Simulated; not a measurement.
## ScAl3 and its competing phases

Computed with DFT PBE, scalar-relativistic, plane waves, PAW. Settings: cutoff 420 eV, Γ-centred meshes spaced at most about 0.3 Å⁻¹, and about 0.25 Å⁻¹ or finer for metals (2π included), Gaussian smearing. No spin polarisation.

Energies over the elements count from the elements' standard structures at the same level, with no fitted energy shifts.

These are static total energies at zero pressure.

The competitors are the elements and 5 reference phases of this chemical system (from databases or known types: Sc2Al, Sc3Al, ScAl, ScAl2, ScAl3), relaxed at the same level; other known phases may be missing.

The candidate was reached from: Sc and Al ordered on bcc sites.

```cif
data_structure
_symmetry_space_group_name_H-M 'P 1'
_symmetry_Int_Tables_number 1
_cell_length_a 5.4879
_cell_length_b 5.4879
_cell_length_c 5.4879
_cell_angle_alpha 117.073
_cell_angle_beta 117.073
_cell_angle_gamma 117.073
_cell_volume 72.05
loop_
_atom_site_label
_atom_site_type_symbol
_atom_site_fract_x
_atom_site_fract_y
_atom_site_fract_z
_atom_site_occupancy
Sc1 Sc 0.00000 0.00000 0.00000 1
Al1 Al 0.00000 0.50000 0.50000 1
Al2 Al 0.50000 0.50000 0.00000 1
Al3 Al 0.50000 0.00000 0.50000 1
```

Question: Where does it stand against these competitors?

Answer: Not the lowest form: another structure of the same formula lies lower. Its formation energy is -0.162 eV/atom. The lowest competing phase at this composition is this:

```json
{"phase": "ScAl3", "space group": "Pm-3m (No. 221)", "source": "Materials Project", "share of atoms": "1.0000", "ΔE_f (eV/atom)": "-0.453"}
```

The candidate lies 0.29 eV/atom above this phase. The candidate matches no cell in the subsets of the Crystallography Open Database and the Materials Project at hand. A phase this far over the hull is unlikely to be made.
